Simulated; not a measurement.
The relaxed structure here is a generated cell of VO2: the first start was made by placing the elements on the sites of a structure type, and the end was not matched to a known phase here, so it may be hypothetical. Known forms of VO2 include space group No. 136.

The end point of a relaxation of VO$_{2}$. Level of theory: PBEsol (plane waves to 420 eV, PAW, scalar-relativistic).

```
CELL_PARAMETERS angstrom
      4.74105     0.00000     0.00000
      0.00000     4.74105     0.00000
      0.00000     0.00000     4.74105
ATOMIC_POSITIONS crystal
  V  0.00000 0.00000 0.00000
  V  0.50000 0.50000 0.00000
  V  0.00000 0.50000 0.50000
  V  0.50000 0.00000 0.50000
  O  0.34532 0.34532 0.34532
  O  0.84532 0.15468 0.65468
  O  0.65468 0.84532 0.15468
  O  0.15468 0.65468 0.84532
  O  0.65468 0.65468 0.65468
  O  0.15468 0.84532 0.34532
  O  0.34532 0.15468 0.84532
  O  0.84532 0.34532 0.15468
```

Q: Find the space group and the Wyckoff positions (tolerance 0.01 Å).

A: Space group Pa-3 (No. 205); a = b = c = 4.7410 Å, α = β = γ = 90.00°

```
atom  site  symmetry       x       y       z
----  ----  --------  ------  ------  ------
V       4a      .-3.  0.0000  0.0000  0.0000
O       8c       .3.  0.3453  0.3453  0.3453
```

This is the AFLOW prototype AB2_cP12_205_a_c (C2, as in FeS2).

Q: Give the shortest distances between elements (the closest pairs, up to four, under 3.6 Å).

A: O–V 1.94 Å; O–O 2.54 Å; V–V 3.35 Å.

The volume per atom is 8.88 Å³ and the band gap comes out as no gap: a half-metal at this level (one spin channel is gapped at the Fermi level). The density of states at the Fermi level comes out as about 0.89 states/eV/atom (0.05 eV Fermi–Dirac broadening, 8×8×8 k-mesh). The magnetic moment is net 0.33 μB/atom, ferromagnetic.

Spin state reached: ferromagnetic (net 0.33 μB/atom), from parallel starting moments; other spin orders were not run from this start. The d or f electrons are treated with no Hubbard U.

The run could not lose the symmetry of its start: the end is stationary, and may be a saddle point rather than a minimum.
